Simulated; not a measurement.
ZrN (rock salt), conventional cell a = b = c = 4.5862 Å, α = β = γ = 90.00°. The calculation uses the primitive cell of 2 atoms, to which meshes and values per cell refer.

The volume is varied about the relaxed value V₀ at fixed cell shape. Symmetry pins the atoms to their sites.

These are r2SCAN (plane waves to 500 eV, PAW, scalar-relativistic) values and carry that method's errors. k mesh 18×18×18 (Γ-centred), Fermi-Dirac smearing 0.05 eV. Energies are smeared free energies. ZrN is run without spin polarisation. ZrN was relaxed with its symmetry unable to fall. The zero of ΔE is the relaxed starting cell. The last digit holds for this mesh only.

| V (Å³/atom) | ΔE (meV/atom) |
|---|---|
| 10.128 | 342.1 |
| 10.514 | 205.3 |
| 10.900 | 108.5 |
| 11.286 | 45.4 |
| 11.672 | 10.7 |
| 12.058 | 0.0 |
| 12.444 | 9.6 |
| 12.829 | 36.3 |
| 13.215 | 77.5 |
| 13.601 | 130.9 |
| 13.987 | 194.5 |

Task: What is the fitted pressure derivative B₀′?

Result: 4.2.

Task: What bulk modulus B₀ follows from a third-order Birch-Murnaghan fit?

Result: 262 GPa. Check by three points about V = 12.058 Å³/atom, step 0.772: d²E/dV² ≈ (45 − 2·0 + 36) meV / 0.772² = 0.136 eV/Å⁶, and V·d²E/dV² × 160.2 = 263 GPa.

(Under strain, the slope of the energy per volume gives the stress and its curvature an elastic modulus.)
